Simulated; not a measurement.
MoSe2 (2H-MoS2 type, space group P6_3/mmc)

```xyz
6
Lattice="3.3049 0.0000 0.0000 -1.6525 2.8621 0.0000 0.0000 0.0000 13.0914" Properties=species:S:1:pos:R:3 pbc="T T T"
Mo     0.0000     1.9081     3.2729
Mo     1.6525     0.9540     9.8186
Se     0.0000     1.9081     8.1616
Se     1.6525     0.9540     1.6159
Se     1.6525     0.9540     4.9298
Se     0.0000     1.9081    11.4755
```

The relaxed cell is deformed in two ways at once: its volume V is scaled, and at that volume it is stretched along z (the c axis of the conventional cell) so that c/a changes. Fractional atomic positions are held.

Calculation: r2SCAN+rVV10 (plane waves to 500 eV, PAW, scalar-relativistic). k mesh 11×11×3 (Γ-centred), Fermi-Dirac smearing 0.05 eV. Stress and pressure are positive under compression. As the atoms are clamped, bonds stretch with the cell, which overstates energies and stresses. MoSe2 is run without spin polarisation. MoSe2 was relaxed with its symmetry unable to fall. The PAW data are the program's earlier set.

At one point of the scan the stress tensor (GPa) is:

```
    0.6      0.0      0.0
    0.0      0.6      0.0
    0.0      0.0     14.3
```

Problem. Which point is it?
A) V/V₀ = 0.973, (c/a)/(c/a)₀ = 0.973
B) V/V₀ = 1.000, (c/a)/(c/a)₀ = 0.920
C) V/V₀ = 0.973, (c/a)/(c/a)₀ = 0.920
D) V/V₀ = 0.987, (c/a)/(c/a)₀ = 0.947

Solution. C, V/V₀ = 0.973, (c/a)/(c/a)₀ = 0.920

(A scan under strain: stresses follow from slopes of the energy per volume, elastic moduli from its curvatures.)
